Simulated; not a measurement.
hypothetical TaGe2 (fluorite)

```yaml
crystal:
  lattice:
    - [0.00000, 3.11508, 3.11508]
    - [3.11508, 0.00000, 3.11508]
    - [3.11508, 3.11508, 0.00000]
  atoms:
    - { symbol: Ta, position: [0.00000, 0.00000, 0.00000] }
    - { symbol: Ge, position: [0.25000, 0.25000, 0.25000] }
    - { symbol: Ge, position: [0.75000, 0.75000, 0.75000] }
```

The slice is a {100} plane (indices of the conventional cell) through the point (0.750, 0.750, 0.750) (fractional), spanned by u = [100] and v = [0 1 -1] in vectors of this cell: u (4.41 Å) and v (4.41 Å, at 90° to u). It covers one period; positions are fractions (u, v).

These are r2SCAN (plane waves to 500 eV, PAW, scalar-relativistic) values and carry that method's errors. k mesh 13×13×13. Inside the PAW spheres the values are not all-electron values, and peaks at nuclei hang on which shells count as valence. Spin-orbit coupling is left out, though Ta is heavy. TaGe2 is run without spin polarisation. TaGe2 was placed on the fluorite prototype; in this space group it isn't among the measured cells at hand, so it is a hypothetical phase, unless it forms under other conditions. TaGe2 was relaxed with its symmetry unable to fall.

Task: Sketch the electrostatic potential energy of an electron, from the cell's mean on this plane as a map.

Result: 
```
|xxxxxxxx36899988888999863xxxxxxx|
|xxxxxxx0478999988899998740xxxxxx|
|xxxxxxx1579999999999999751xxxxxx|
|xxxxxxx3689999999999999863xxxxxx|
|xxxxxx258999999989999999852xxxxx|
|xxxxx25799999988888999999752xxxx|
|xx01357899998776667789999875310x|
|33456899999865433345689999986543|
|667789999875310xxx01357899998776|
|888999999752xxxxxxxxx25799999988|
|89999999852xxxxxxxxxxx2589999999|
|9999999863xxxxxxxxxxxxx368999999|
|9999999751xxxxxxxxxxxxx157999999|
|8899998740xxxxxxxxxxxxx047899998|
|888999863xxxxxxxxxxxxxxx36899988|
|888998863xxxxxxxxxxxxxxx36889988|
|888999863xxxxxxxxxxxxxxx36899988|
|8899998740xxxxxxxxxxxxx047899998|
|9999999751xxxxxxxxxxxxx157999999|
|9999999863xxxxxxxxxxxxx368999999|
|89999999852xxxxxxxxxxx2589999999|
|888999999752xxxxxxxxx25799999988|
|667789999875310xxx01357899998776|
|33456899999865433345689999986543|
|xx01357899998776667789999875310x|
|xxxxx25799999988888999999752xxxx|
|xxxxxx258999999989999999852xxxxx|
|xxxxxxx3689999999999999863xxxxxx|
|xxxxxxx1579999999999999751xxxxxx|
|xxxxxxx0478999988899998740xxxxxx|
|xxxxxxxx36899988888999863xxxxxxx|
|xxxxxxxx36889988888998863xxxxxxx|
```
Scale: ten equal steps from -1.00 (start of '0') to 7.75 (end of '9'), in the order '0123456789'. Values: electrostatic potential energy of an electron, from the cell's mean, in eV. The map has 32 points along u (one character each, u = 0 at the left) and 32 along v (v = 0 in the bottom row). Points within 1 Å of a nucleus are blanked (x), as the pseudised field means little there. Values under -1 eV are set to -1. The zero, the cell's mean, hangs on the PAW cores.
